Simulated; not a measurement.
BeBr$_{2}$:
```xyz
6
Lattice="-2.7921 5.2475 2.7661 2.7921 -5.2475 2.7661 2.7921 5.2475 -2.7661" Properties=species:S:1:pos:R:3 pbc="T T T"
Be     0.0000     0.0000     1.3830
Be     0.0000     0.0000     4.1491
Br     1.1983     1.2017     0.0000
Br     1.5938     4.0458     2.7661
Br     1.1983    -1.2017     2.7661
Br     1.5938     6.4492     0.0000
```

Relaxed with r²SCAN+D4. Special points in fractions of this cell's reciprocal vectors: Γ (0.000, 0.000, 0.000); X (0.500, -0.500, 0.500); F0 (0.321, -0.321, 0.679); Σ0 (-0.321, 0.321, 0.321); Λ0 (0.319, 0.319, -0.319); G0 (0.681, -0.319, 0.319); R (0.000, 0.500, 0.000); W (0.250, 0.250, 0.250); S (0.500, 0.000, 0.000); T (0.000, 0.000, 0.500).

Question: List the band energies nearest the valence-band maximum at these points for plane-wave PAW r²SCAN+D4.

Answer: In eV from the valence-band maximum; about four levels below and three above (degenerate sets whole), none deeper than 8.9 eV; points with the same levels are listed once.

```tsv
k	below	above
Γ	-0.53 -0.42 -0.22 -0.20	6.01 6.02 7.42
X	-1.31 -0.82 -0.58 -0.27	6.24 6.66 6.72
F0	-1.07 -0.88 -0.52 -0.03	6.67 7.27 7.40
Λ0	-0.97 -0.76 -0.45 -0.30	6.38 7.35 7.59
R	-0.49 -0.49 -0.34 -0.34	6.90 6.90 7.69 7.69
W	-0.50 -0.50 -0.42 -0.42	7.12 7.12 7.45 7.45
S	-0.89 -0.89 -0.28 -0.28	7.01 7.01 8.33 8.33
T	-0.93 -0.86 -0.56 -0.02	7.29 7.50 7.72
```

Space group Ibam. The first step of the workflow began from a Materials Project structure, measured or hypothetical; the Crystallography Open Database files this formula in space group No. 72, but the cells were not matched. Its standing as an ambient phase is unchecked. Symmetry was held in the r²SCAN+D4 relaxation; its stability against distortions is not shown here. Scalar-relativistic: spin–orbit coupling is off unless named, which matters more the heavier the elements.

Potentials: the later of the program's two PAW sets.
